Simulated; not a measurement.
**HfTiGe4: course of a relaxation**

Method: DFT r2SCAN, scalar-relativistic, plane waves, PAW. Settings: 500 eV cutoff, 8×6×6 k-mesh, Gaussian smearing of 0.10 eV, no spin polarisation.

What was changed: 2 of 4 Ti sites taken by Hf, cell and atoms relaxed.

Spin–orbit coupling is left out, which can shift energies with elements as heavy as these.

Command:

```bash
dft run input.yaml --threads 2 --pin off --max-ram 5120MiB --backend cpu --events-out ev --progress --plain --runs-dir out
```

Input:

```yaml
crystal:
  lattice:
    - [-5.1215812334, 0.0, 0.0]
    - [0.0, -4.4594277044, 4.3828808517]
    - [0.0, 4.4594277044, 4.3828808517]
  atoms:
    - { symbol: Hf, position: [0.5, 0.5, 0.5] }
    - { symbol: Hf, position: [0.0, 0.0, 0.0] }
    - { symbol: Ti, position: [0.75, 0.0, 0.5] }
    - { symbol: Ti, position: [0.25, 0.5, 0.0] }
    - { symbol: Ge, position: [0.5, 0.1644059013, 0.1644059013] }
    - { symbol: Ge, position: [0.0, 0.6644059013, 0.6644059013] }
    - { symbol: Ge, position: [0.5, 0.8355940987, 0.8355940987] }
    - { symbol: Ge, position: [0.0, 0.3355940987, 0.3355940987] }
    - { symbol: Ge, position: [0.25, 0.8355940987, 0.3355940987] }
    - { symbol: Ge, position: [0.75, 0.3355940987, 0.8355940987] }
    - { symbol: Ge, position: [0.25, 0.1644059013, 0.6644059013] }
    - { symbol: Ge, position: [0.75, 0.6644059013, 0.1644059013] }
basis:
  ecutwfc: 500
kpoints:
  mp_grid: { grid: [8, 6, 6] }
hamiltonian:
  xc: r2scan
scf:
  occupations: { method: gaussian, width: 0.1 }
output:
  forces: true
  stress: true
  eigenvalues: true
relax:
  adjacent_minimum: "off"
  f_tol: 0.015
  max_steps: 60
  cell: { stress_tol: 0.15 }
```

F is the free energy. Steps run on the plane waves of an earlier cell, but the last one, and at times one on the way, on a freshly chosen basis, so a repeated geometry can differ a little in energy.

Steps:

```
step F − F(1) (eV) largest force component (eV/Å) V (Å³/atom) P (GPa)
   1         0.0000                           0.094       16.684     0.66
   2         0.0031                           0.110       16.883    -0.71
   3        -0.0055                           0.004       16.775     0.01
   4        -0.0059                           0.004       16.775     0.01
```

Relaxed structure:

```yaml
crystal:
  lattice:
    - [-5.13039, 0.00000, 0.00000]
    - [0.00000, -4.46406, 4.39473]
    - [0.00000, 4.46406, 4.39473]
  atoms:
    - { symbol: Hf, position: [0.50000, 0.50000, 0.50000] }
    - { symbol: Hf, position: [0.00000, 0.00000, 0.00000] }
    - { symbol: Ti, position: [0.75000, 0.00000, 0.50000] }
    - { symbol: Ti, position: [0.25000, 0.50000, 0.00000] }
    - { symbol: Ge, position: [0.50000, 0.16556, 0.16556] }
    - { symbol: Ge, position: [0.00000, 0.66556, 0.66556] }
    - { symbol: Ge, position: [0.50000, 0.83444, 0.83444] }
    - { symbol: Ge, position: [0.00000, 0.33444, 0.33444] }
    - { symbol: Ge, position: [0.25000, 0.83669, 0.33669] }
    - { symbol: Ge, position: [0.75000, 0.33669, 0.83669] }
    - { symbol: Ge, position: [0.25000, 0.16331, 0.66331] }
    - { symbol: Ge, position: [0.75000, 0.66331, 0.16331] }
```

Symmetry: F222, No. 22, orthorhombic system. Conventional cell: a = 5.130 Å, b = 8.789 Å, c = 8.928 Å, α = 90.00°, β = 90.00°, γ = 90.00°. Hf (site symmetry 222) has 10 Ge at 2.68 to 2.95 Å as nearest neighbours. Ti (site symmetry 222) is surrounded by 10 Ge at 2.68 to 2.96 Å. Ge (site symmetry 2) is surrounded by 5 Ge at 2.67 to 2.96 Å and 2 Ti at 2.68 Å and 3 Hf at 2.94 to 2.95 Å. Ge (site symmetry 2) is surrounded by 5 Ge at 2.67 to 2.98 Å and 2 Hf at 2.68 Å and 3 Ti at 2.94 to 2.96 Å.

The run converged. Time: 6.5 min on 2 threads of Intel(R) Xeon(R) Platinum 8488C (Sapphire Rapids) (shared host), peak memory 1.9 GiB.